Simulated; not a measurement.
**Property card for ScS**

ScS:
```
ScS
1.0
    0.00000     2.60879     2.60879
    2.60879     0.00000     2.60879
    2.60879     2.60879     0.00000
Sc S
1 1
Direct
  0.50000   0.50000   0.50000
  0.00000   0.00000   0.00000
```

Space group Fm-3m (No. 225), rock salt; conventional cell a = b = c = 5.2176 Å, α = β = γ = 90.00°.

Method: PBE in a plane-wave PAW code. The cell and atoms are relaxed at this level. Other levels are named where they apply.

Cell and energy:

* **Volume per atom**: 17.75 Å³
* **Density**: 3.60 g/cm³
* **Formation energy from the elements (no fitted shifts)**: -1.89 eV/atom

Electronic structure:

- Electronic character: metallic (no gap)
- Density of states at the Fermi level: 0.54 states/eV per atom (mean over ±0.08 eV)

The workflow started from a Materials Project entry (that database holds measured and hypothetical structures alike); the Crystallography Open Database files this formula in space group No. 225, but the cells were not matched. Whether it is the stable phase at ambient conditions was not checked. The cell was relaxed with PBE under the symmetry of its start; whether a distortion lowers the energy is not shown. No spin polarisation was allowed. With an odd number of electrons in the cell and no spin polarisation, the count alone makes it a metal. The references are the lowest solids computed at this level, not always the standard phases.

Potentials: the later of the program's two PAW sets.
